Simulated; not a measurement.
CaSe (rock salt, Fm-3m) under volume change, plane-wave PAW LDA, scaled uniformly.

| V (Å³/atom) | E − E(relaxed) (meV/atom) | P (GPa) | gap on the k-mesh (eV) |
|---|---|---|---|
| 22.089 | 41.4 | 6.58 | 1.42 |
| 22.817 | 17.4 | 4.04 | 1.53 |
| 23.545 | ___ | ___ | ___ |
| 24.273 | 0.0 | 0.01 | 1.71 |
| 25.001 | 3.7 | -1.59 | 1.79 |
| 25.730 | 14.1 | -2.95 | 1.87 |
| 26.458 | ___ | ___ | ___ |

Task: What belongs in the gaps?

Result: 
- 23.545, E − E(relaxed) (meV/atom): 4.2
- 23.545, P (GPa): 1.87
- 23.545, gap on the k-mesh (eV): 1.63
- 26.458, E − E(relaxed) (meV/atom): 30.2
- 26.458, P (GPa): -4.12
- 26.458, gap on the k-mesh (eV): 1.93

Task: What does a third-order Birch–Murnaghan fit give for V₀, B₀ and B′?

Result: V₀ = 24.28 Å³/atom, B₀ = 57.3 GPa, B′ = 4.1.

Task: How does the gap respond to pressure near equilibrium?

Result: dE_g/d ln V ≈ 2.8 eV, so dE_g/dP = −(dE_g/d ln V)/B₀ ≈ -49 meV/GPa (for the gap sampled on this mesh).

Symmetry was held in the LDA relaxation; phonons on a q-mesh show no instability. Scalar-relativistic: spin–orbit coupling is off unless named, which matters more the heavier the elements.

Potentials: the later of the program's two PAW sets.
